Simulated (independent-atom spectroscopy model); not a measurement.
**X-ray reflectivity of Si₃N₄ / SnO₂ / V / SrTiO₃**

Calculated: specular X-ray reflectivity by Parratt recursion with Névot-Croce roughness and Henke factors; no beam divergence or background; θ is the grazing angle of incidence, not 2θ. Photon energy 10000 eV; layers from the top.

```tsv
layer	density (g/cm³)	thickness (nm)	roughness of its top (nm)
Si₃N₄	2.83	4.85	0.4
SnO₂	6.56	8.7	0.25
V	5.62	5.57	0.72
SrTiO₃	5.12	substrate	0.24
```

(θ (°), log₁₀ R): (0.090, -0.01), (0.130, -0.01), (0.170, -0.02), (0.210, -0.04), (0.250, -0.11), (0.290, -0.55), (0.330, -1.32), (0.370, -2.33), (0.410, -3.25), (0.450, -3.31), (0.490, -2.97), (0.530, -2.91), (0.570, -2.95), (0.610, -2.84), (0.650, -2.69), (0.690, -2.67), (0.730, -2.79), (0.770, -3.02), (0.810, -3.24), (0.850, -3.30), (0.890, -3.35), (0.930, -3.52), (0.970, -3.82), (1.010, -4.21), (1.050, -4.55), (1.090, -4.90), (1.130, -5.16), (1.170, -4.83), (1.210, -4.59), (1.250, -4.56), (1.290, -4.60), (1.330, -4.48), (1.370, -4.30), (1.410, -4.22), (1.450, -4.28), (1.490, -4.43), (1.530, -4.57), (1.570, -4.61), (1.610, -4.65), (1.650, -4.78), (1.690, -5.06), (1.730, -5.45), (1.770, -5.76), (1.810, -5.87), (1.850, -5.88), (1.890, -5.74), (1.930, -5.59), (1.970, -5.56), (2.010, -5.62), (2.050, -5.59), (2.090, -5.42), (2.130, -5.31), (2.170, -5.32), (2.210, -5.45), (2.250, -5.61), (2.290, -5.67), (2.330, -5.66), (2.370, -5.70), (2.410, -5.87), (2.450, -6.17)

The reflectivity stays below one half from 0.29° on. Away from its ends the grid shows 6 minima deeper than 0.02 in log₁₀ R, and log₁₀ R is -6.2 at 2.45°.
